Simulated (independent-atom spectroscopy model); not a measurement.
## Electron backscattering and penetration of Ho₂InAu₂

Material: Ho₂InAu₂, density 12.15 g/cm³ (from a DFT-relaxed cell). Monte Carlo simulation with 6000 electron tracks, free-atom Dirac elastic cross sections and the Joy-Luo stopping power; no straggling, secondaries or channelling.

Beam tilt 45° from the normal.

| beam (keV) | backscatter coefficient | mean exit energy / beam energy | depth holding 99 % of tracks (nm) | median deposition depth (nm) | radius holding 90 % of exits (nm) |
| --- | --- | --- | --- | --- | --- |
| 7 | 0.53 | 0.78 | 160 | 41 | 84 |
| 10 | 0.54 | 0.80 | 260 | 71 | 140 |
| 15 | 0.54 | 0.79 | 500 | 130 | 270 |

Run: 0.84 s of CPU time on 1 thread of Intel(R) Xeon(R) Processor @ 2.60GHz (shared host), peak memory 0.87 GiB.
